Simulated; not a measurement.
The relaxed structure here is a generated cell of AlFe: the first start was made by placing the elements on the sites of a structure type, and the end was not matched to a known phase here, so it may be hypothetical. Known forms of AlFe include space group No. 221.

A relaxed structure of AlFe. Space group Cmcm (No. 63). These are PBE (plane waves to 420 eV, PAW, scalar-relativistic) values and carry that method's errors.

```xyz
4
Lattice="1.3182 -4.8476 0.0000 1.3182 4.8476 0.0000 0.0000 0.0000 4.0568" Properties=species:S:1:pos:R:3 pbc="T T T"
Fe     1.3182    -0.6333     3.0426
Fe     1.3182     0.6333     1.0142
Al     1.3182    -3.2175     3.0426
Al     1.3182     3.2175     1.0142
```

Problem. What is the computed magnetic moment (PBE)?

Solution. Net 0.89 μB/atom, ferromagnetic.

Spin state reached: ferromagnetic (net 0.89 μB/atom), from parallel starting moments; other spin orders were not run from this start.

The run could not lose the symmetry of its start, so the end can be a saddle point.
